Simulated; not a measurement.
The relaxed structure here is a generated cell of Ir: the first start was made by placing the elements on the sites of a structure type, and the end was not matched to a known phase here, so it may be hypothetical. Known forms of Ir include space group No. 225.

The end point of a relaxation of Ir. Calculation: PBE (plane waves to 420 eV, PAW, scalar-relativistic).

```xyz
8
Lattice="-3.3350 3.3350 3.3350 3.3350 -3.3350 3.3350 3.3350 3.3350 -3.3350" Properties=species:S:1:pos:R:3 pbc="T T T"
Ir     0.8520     0.8520     0.8520
Ir    -0.8520     2.4830     0.8520
Ir     2.4830     0.8520    -0.8520
Ir     0.8520    -0.8520     2.4830
Ir     2.4830     2.4830     2.4830
Ir     0.8520     4.1869    -0.8520
Ir     4.1869    -0.8520     0.8520
Ir    -0.8520     0.8520     4.1869
```

Problem. Determine the symmetry and give the standard cell with its independent sites.

Solution. Space group Ia-3 (No. 206); a = 6.670 Å, b = 6.670 Å, c = 6.670 Å, α = 90.00°, β = 90.00°, γ = 90.00°

```csv
atom,site,symmetry,x,y,z
Ir,16c,.3.,0.1277,0.1277,0.1277
```

This is the AFLOW prototype A_cI16_206_c (as in Si).

Problem. Give the shortest distances between elements (the closest pairs, up to four, under 3.6 Å).

Solution. Ir–Ir 2.36 Å.

| Item | Result |
|---|---|
| Volume per atom | 18.55 Å³ |
| Band gap | no gap (metallic) |
| Density of states at the Fermi level | about 0.29 states/eV/atom (0.05 eV Fermi–Dirac broadening, 10×10×10 k-mesh) |

No spin polarisation in the result.

The run could not lose the symmetry of its start, so the end can be a saddle point.
